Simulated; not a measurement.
Formation energy of AlB2-type RaIn₂

Level of theory: DFT, PBE, scalar-relativistic, no spin polarisation; plane waves to 600 eV with PAW datasets, Γ-centred 8×8×6 mesh, 0.05 eV Gaussian smearing; PAW files: the program's generated set soft_2.

This is a trial structure made by placing the elements on a prototype's sites, so it needn't be the stable form.

Symmetry: P6/mmm, No. 191, hexagonal system. Conventional cell: a = 4.993 Å, b = 4.993 Å, c = 5.440 Å, α = 90.00°, β = 90.00°, γ = 120.00°. Ra (site symmetry 6/mmm) has 12 In at 3.96 Å as nearest neighbours. In (site symmetry -6m2) is surrounded by 3 In at 2.88 Å. (Shells end 15 % past the nearest neighbour.)

The elements were computed in their standard states with the same datasets, cutoff and functional (metals past bismuth relaxed, though not below 94.5 % of their measured volumes, the rest of the way estimated from pressure and bulk modulus). Total energies depend on the potentials used, so only differences within one code and one set of settings carry meaning.

Energy of the relaxed cell (3 atoms, smearing extrapolated to zero): -26554.934 eV. Elements, in eV/atom: Ra -15358.192, In -5597.848.

Problem. What is the formation energy?

Solution. [-26554.934 − (1 × -15358.192 + 2 × -5597.848)] / 3 = -0.35 eV/atom, or -34 kJ per mole of atoms.

The value is for 0 K, without zero-point energy. A negative value shows stability against the elements alone, not against other compounds or structures.

Scalar-relativistic only: spin–orbit splittings of the heavy atoms' levels are missing.

Wall-clock times with 3 atoms in the input, where recorded: PBE fixed-volume relaxation (7 runs), 28 to 44 s each; PBE single point, 70 s. They ran on 2 threads (processor not recorded). The times give a sense of scale, and aren't a controlled comparison. The program was a development build.
